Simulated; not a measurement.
Eu (bcc (W type), Im-3m) is relaxed with the unnamed program at the PBEsol level (PAW). What lattice parameters of the conventional cell result?

a = 4.234 Å.

Its a lies over 2 % below tabulated measurements. Another valence state is not the cause: the moment of 7.2 μB per atom fits divalent europium with a half-filled 4f shell, as in the real metal.

The cell was relaxed with PBEsol under the symmetry of its start. Spin order of the final state: ferromagnetic, chosen from 3 collinear starts compared on coarse meshes (ties went to the first, and starts can fall back to one state), not a proven ground state. Textbook magnetic order: helical. The volume lies over 15 % below that of the usual cell of this phase: another minimum, or an error of the functional. Caveat: open 4f shells can settle in a state that is not the lowest. No Hubbard U is applied. Scalar-relativistic: spin–orbit coupling is off unless named, which matters more the heavier the elements.

Potentials: the later of the program's two PAW sets.
